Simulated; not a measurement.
## From formation energies to a reaction energy: TePd2

The calculation used DFT PBE, scalar-relativistic, plane waves, PAW. All cells share a 420 eV cutoff and Γ-centred k meshes spaced at most about 0.3 Å⁻¹ (about 0.25 or finer for metals, 2π included). No spin polarisation.

Formation energies are uncorrected and refer to the elements' standard structures at the same level.

All energies are static (0 K, no zero-point motion). These runs have no spin–orbit coupling, which can matter for Te. The reference form of Te is held partly by dispersion forces, which this level lacks.

A trial structure of TePd2 (reached from: Be2Ag type (Fd-3m); relaxed: space group Fd-3m (No. 227), a = 7.704 Å) has a formation energy of 0.133 eV/atom. At its composition the lowest mixture among the elements and 7 reference phases computed alike (others may be missing) consists of these:

```tsv
phase	source	ΔE_f (eV/atom)
TePd (P6_3/mmc)	Materials Project	-0.350
Te4Pd9 (P2_1/c)	Materials Project	-0.308
```

Q: Write the balanced decomposition and find its energy per atom, per formula unit and per mole of formula units.

A: Balancing Te and Pd gives 5 TePd2 → TePd + Te4Pd9. The left side holds 15 atoms, and the products take 2/15 (TePd) and 13/15 (Te4Pd9) of them. The mixture therefore lies at 2/15 × (-0.350) + 13/15 × (-0.308) = -0.314 eV/atom. The reaction energy is -0.314 − (0.133) = -0.447 eV/atom. Times 3 atoms that is -1.341 eV per TePd2, and times 96.485 it is -129 kJ per mole of TePd2. Decomposition is downhill, so the trial structure is unstable against this mixture.
